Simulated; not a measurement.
Is this Nb₂H stable against decomposition?

All numbers below come from DFT PBE, scalar-relativistic, plane waves, PAW. Settings: cutoff 420 eV, Γ-centred meshes spaced at most about 0.3 Å⁻¹, and about 0.25 Å⁻¹ or finer for metals (2π included), Gaussian smearing. No spin polarisation.

Energies over the elements count from the elements' standard structures at the same level (H₂ as a molecule), with no fitted energy shifts.

All energies are static (0 K, no zero-point motion). With hydrogen, zero-point motion can shift formation energies by some tens of meV/atom.

The competitors are the elements and 2 reference phases of this chemical system (from databases or known types: NbH, NbH2), relaxed at the same level; other known phases may be missing.

The candidate was reached from: Cu2O type (Pn-3m).

```
Nb H
1.0
     4.34374    0.00000    0.00000
     0.00000    4.34374    0.00000
     0.00000    0.00000    4.34374
Nb H
4 2
Direct
  0.25000 0.25000 0.75000
  0.75000 0.25000 0.25000
  0.25000 0.75000 0.25000
  0.75000 0.75000 0.75000
  0.50000 0.50000 0.50000
  0.00000 0.00000 0.00000
```

The lowest competing mixture at this composition:

| phase | space group | source | share of atoms | ΔE_f (eV/atom) |
| --- | --- | --- | --- | --- |
| Nb | - | element | 0.5000 | 0.000 |
| NbH2 | Fm-3m (No. 225) | COD | 0.5000 | -0.245 |

Task: What are the hull's energy here, the candidate's formation energy and its margin?

Result: The hull lies at -0.122 eV/atom, the weighted sum of the last column. The candidate has 0.093 eV/atom, which is 0.21 eV/atom above it (0.22 eV/atom from unrounded values). The candidate matches no cell in the subsets of the Crystallography Open Database and the Materials Project at hand. The margin is far too high for a likely synthesis. It has the cuprite type.
